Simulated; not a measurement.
A scan (energy over volume and axial ratio; atoms clamped) gave these values. Computed with r2SCAN (plane waves to 500 eV, PAW, scalar-relativistic).

Shear modulus C′ = (C11 − C12)/2 (fit, atoms clamped): 35 GPa

Problem. Of these crystals, all scanned alike, which one is it?
A) ZrO₂ (fluorite)
B) hypothetical BiB (zinc blende)
C) LiH (rock salt)
D) W (bcc, W type)

Solution. C, LiH (rock salt). The others have, for the shear modulus C′ = (C11 − C12)/2: ZrO2 230 GPa, BiB 50 GPa, W 170 GPa

All were relaxed with their symmetry unable to fall. BiB was placed on the zincblende prototype; in this space group it isn't among the measured cells at hand, so it is a hypothetical phase, unless it forms under other conditions. Spin-orbit coupling is left out. This is a high-temperature form of ZrO2. W is run without spin polarisation. ZrO2 is run without spin polarisation.

(A scan under strain: stresses follow from slopes of the energy per volume, elastic moduli from its curvatures.)
